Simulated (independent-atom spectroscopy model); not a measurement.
Data sheet for GaN from an independent-atom model

Density 6.15 g/cm³ (nominal value); formula mass 83.7 g/mol; mass fractions Ga 83.3 %, N 16.7 %.

**Electron mean free paths.** Computed with TPP-2M (inelastic) and free-atom Dirac partial waves (elastic, transport); the effective attenuation length for overlayers is L = λ(1 − 0.738 ω) with albedo ω = λ/(λ + λ_tr). The TPP-2M gap parameter is 3.4 eV. Both formulas are extrapolated above 2 keV.

TPP-2M valence count per formula unit: 8; free-electron plasmon energy 22.1 eV.

```
energy (eV)  inelastic λ (nm)  elastic (nm)  transport (nm)  albedo  attenuation length (nm)
        300             0.830         0.507            1.47   0.361                    0.608
        362             0.933         0.562            1.77   0.345                    0.696
        482              1.13         0.658            2.36   0.324                    0.859
        700              1.47         0.820            3.62   0.289                     1.16
       1200              2.20          1.15            7.29   0.232                     1.82
       3000              4.54          2.07            27.0   0.144                     4.06
       5000              6.90          2.94            59.0   0.105                     6.37
       8000              10.2          4.14             125   0.076                     9.66
```

**Electron-excited X-ray lines.** Line intensities are computed for a thin foil, without absorption or detector efficiency. Only a fixed set of main lines is modelled (Kα, Kβ; from Sc Lℓ, Lη, Lα, Lβ1-4,6,15, Lγ1-3; from Gd Mα and Mβ, which are rough), and Siegbahn partners within 80 eV are merged at their weighted mean. Lines under 0.5 % are left out.

Conditions: 300 keV beam, spectrum up to 20 keV.

| energy (keV) | assignment | relative intensity |
| --- | --- | --- |
| 0.392 | N Kα1,2 | 45.9 |
| 0.957 | Ga Lℓ | 5.2 |
| 0.984 | Ga Lη | 2.2 |
| 1.098 | Ga Lα1,2 | 100.0 |
| 1.125 | Ga Lβ1 | 45.6 |
| 1.193 | Ga Lβ3,4 | 5.6 |
| 9.243 | Ga Kα1,2 | 98.2 |
| 10.263 | Ga Kβ1,3 | 13.8 |

**Photon attenuation.** Calculated by the mixture rule from the Elam, Ravel and Sieber tables (narrow beam).

```
hν (keV)  μ/ρ (cm²/g)  half-value layer (mm)  photo (%)  coherent (%)  incoherent (%)
    3.07        716.6                0.00157       99.5           0.5             0.0
      10        29.13                 0.0387       95.1           4.6             0.3
   17.48        47.34                 0.0238       98.4           1.4             0.2
      30        10.72                  0.105       95.9           2.9             1.2
    36.9        6.017                  0.187       94.1           3.7             2.2
      50        2.595                  0.434       89.7           5.2             5.1
      80       0.7621                   1.48       75.0           8.0            17.1
      81       0.7397                   1.52       74.4           8.0            17.6
     150       0.2214                   5.09       38.4           8.8            52.8
     356       0.1001                   11.3        6.6           3.7            89.6
```

**X-ray fluorescence.** Calculated with the Sherman equation for a thick sample under monochromatic light: primary fluorescence only, ideal detector. Only a fixed set of main lines is modelled (Kα, Kβ; from Sc Lℓ, Lη, Lα, Lβ1-4,6,15, Lγ1-3; from Gd Mα and Mβ, which are rough), and Siegbahn partners within 80 eV are merged at their weighted mean. Lines under 1 keV or 0.3 % are left out.

Conditions: 20.216 keV photons, incidence 90°, take-off 30° from the surface.

| energy (keV) | assignment | relative intensity | depth (μm) |
| --- | --- | --- | --- |
| 9.243 | Ga Kα1,2 | 100.0 | 16 |
| 10.263 | Ga Kβ1,3 | 17.0 | 19 |

The depth is the 1/e sampling depth of each line in this geometry.

**X-ray optical constants.** Computed refractive index n = 1 − δ + iβ (Henke tables, independent atoms, no near-edge structure). The attenuation length counts photoabsorption alone, and no critical angle is given where β exceeds 0.3 δ.

| hν (eV) | δ | β | attenuation length (μm) | critical angle (°) |
| --- | --- | --- | --- | --- |
| 91.84 | 3.192e-02 | 3.879e-02 | 0.0277 | – |
| 392.4 | 4.797e-03 | 1.960e-03 | 0.128 | – |
| 459 | 3.903e-03 | 1.716e-03 | 0.125 | – |
| 524.9 | 3.159e-03 | 1.127e-03 | 0.167 | – |
| 1350 | 5.195e-04 | 2.622e-04 | 0.279 | – |
| 1740 | 3.674e-04 | 1.085e-04 | 0.522 | 1.55 |
| 1840 | 3.332e-04 | 8.907e-05 | 0.602 | 1.48 |
| 2650 | 1.661e-04 | 2.404e-05 | 1.55 | 1.04 |
| 6930.3 | 2.357e-05 | 6.814e-07 | 20.9 | 0.393 |
| 9251.7 | 1.286e-05 | 2.260e-07 | 47.2 | 0.291 |
| 22162.9 | 2.381e-06 | 6.708e-08 | 66.4 | 0.125 |

The total electron density is 1.68 per Å³.

**Photoelectron survey.** Peak areas are calculated for a homogeneous solid (computed cross sections, dipole angular factors, TPP-2M paths, tabulated binding energies of the elements, no chemical shifts). The TPP-2M gap parameter is 3.4 eV. Listed are full shells bound by more than 14 eV, with kinetic energy above 150 eV and area above 1 % of the strongest (a doublet is listed only if both partners pass the cuts on binding and kinetic energy, and then whole if its stronger partner passes 1 %); Auger lines and the 2s levels of N, O and F are left out, and shallow levels are bands in real solids.

Conditions: photon energy 1253.6 eV, 45° between source and analyser.

| binding energy (eV) | assignment | relative intensity |
| --- | --- | --- |
| 18.7 | Ga 3d | 70.2 |
| 100.0 | Ga 3p3/2 | 100.0 |
| 103.5 | Ga 3p1/2 | 51.8 |
| 159.5 | Ga 3s | 44.7 |
| 401.6 | N 1s | 69.1 |

**Photon attenuation.** Mixture-rule values, computed from tabulated elemental coefficients (Elam et al. 2002): photoabsorption, coherent and incoherent scattering.

```
hν (keV)  μ/ρ (cm²/g)  half-value layer (mm)  photo (%)  coherent (%)  incoherent (%)
    2.03         2092               0.000539       99.8           0.2             0.0
       5        193.9                0.00581       98.6           1.4             0.0
      10        29.13                 0.0387       95.1           4.6             0.3
      50        2.595                  0.434       89.7           5.2             5.1
   59.54        1.619                  0.696       85.6           6.2             8.2
     100       0.4584                   2.46       63.5           9.0            27.6
     300       0.1114                   10.1        9.7           4.7            85.6
     356       0.1001                   11.3        6.6           3.7            89.6
     563      0.07830                   14.4        2.5           1.9            95.6
     738      0.06837                   16.5        1.5           1.3            97.2
```

**Electron mean free paths.** Calculated: TPP-2M for λ, Dirac partial waves of free atoms for elastic scattering, and the effective attenuation length L = λ(1 − 0.738 ω), ω being the single-scattering albedo. The TPP-2M gap parameter is 3.4 eV. Both formulas are extrapolated above 2 keV.

TPP-2M valence count per formula unit: 8; free-electron plasmon energy 22.1 eV.

| energy (eV) | inelastic λ (nm) | elastic (nm) | transport (nm) | albedo | attenuation length (nm) |
| --- | --- | --- | --- | --- | --- |
| 100 | 0.503 | 0.335 | 0.734 | 0.407 | 0.352 |
| 268 | 0.775 | 0.482 | 1.35 | 0.366 | 0.566 |
| 300 | 0.830 | 0.507 | 1.47 | 0.361 | 0.608 |
| 700 | 1.47 | 0.820 | 3.62 | 0.289 | 1.16 |
| 832 | 1.67 | 0.912 | 4.51 | 0.270 | 1.34 |
| 1000 | 1.91 | 1.02 | 5.69 | 0.252 | 1.56 |
| 1400 | 2.48 | 1.26 | 8.98 | 0.216 | 2.08 |
| 3000 | 4.54 | 2.07 | 27.0 | 0.144 | 4.06 |

**Core-loss edges.** Calculated core-loss signals from Born partial cross sections, each subshell integrated from its own tabulated edge; fine structure, white lines and giant resonances are missing. Listed are K, p, d and f edges from 35 to 3200 eV; where a pair is split by more than 0.35 of the window only the lower edge is given, and overlap of windows is ignored.

Conditions: 200 keV beam, collection semi-angle 20 mrad, window 100 eV.

| edge (eV) | assignment | relative intensity | cross section (b) |
| --- | --- | --- | --- |
| 100 | Ga M2,3 | 100.0 | 17800 |
| 402 | N K | 17.6 | 3130 |
| 1116 | Ga L2,3 | 6.0 | 1070 |

**Photoelectron survey.** Simulated without chemical shifts from Dirac-Slater cross sections, dipole angular factors and TPP-2M paths; analyser transmission is flat. The TPP-2M gap parameter is 3.4 eV. Listed are full shells bound by more than 14 eV, with kinetic energy above 150 eV and area above 1 % of the strongest (a doublet is listed only if both partners pass the cuts on binding and kinetic energy, and then whole if its stronger partner passes 1 %); Auger lines and the 2s levels of N, O and F are left out, and shallow levels are bands in real solids.

Conditions: photon energy 1253.6 eV, 54.7° between source and analyser.

```tsv
binding energy (eV)	assignment	relative intensity
18.7	Ga 3d	64.9
100.0	Ga 3p3/2	100.0
103.5	Ga 3p1/2	51.6
159.5	Ga 3s	47.7
401.6	N 1s	73.7
```

**X-ray fluorescence.** Simulated primary fluorescence of a thick homogeneous sample (Sherman equation, xraylib cascade cross sections); no secondary enhancement or detector response. Only a fixed set of main lines is modelled (Kα, Kβ; from Sc Lℓ, Lη, Lα, Lβ1-4,6,15, Lγ1-3; from Gd Mα and Mβ, which are rough), and Siegbahn partners within 80 eV are merged at their weighted mean. Lines under 1 keV or 0.3 % are left out.

Conditions: 40 keV photons, incidence 45°, take-off 45° from the surface.

```
energy (keV)  assignment  relative intensity  depth (μm)
       9.243    Ga Kα1,2               100.0          28
      10.263    Ga Kβ1,3                18.0          36
```

The depth is the 1/e sampling depth of each line in this geometry.

**Electron-excited X-ray lines.** Line intensities are computed for a thin foil, without absorption or detector efficiency. Only a fixed set of main lines is modelled (Kα, Kβ; from Sc Lℓ, Lη, Lα, Lβ1-4,6,15, Lγ1-3; from Gd Mα and Mβ, which are rough), and Siegbahn partners within 80 eV are merged at their weighted mean. Lines under 0.5 % are left out.

Conditions: 300 keV beam, spectrum up to 20 keV.

```
energy (keV)  assignment  relative intensity
       0.392     N Kα1,2                45.9
       0.957       Ga Lℓ                 5.2
       0.984       Ga Lη                 2.2
       1.098    Ga Lα1,2               100.0
       1.125      Ga Lβ1                45.6
       1.193    Ga Lβ3,4                 5.6
       9.243    Ga Kα1,2                98.2
      10.263    Ga Kβ1,3                13.8
```
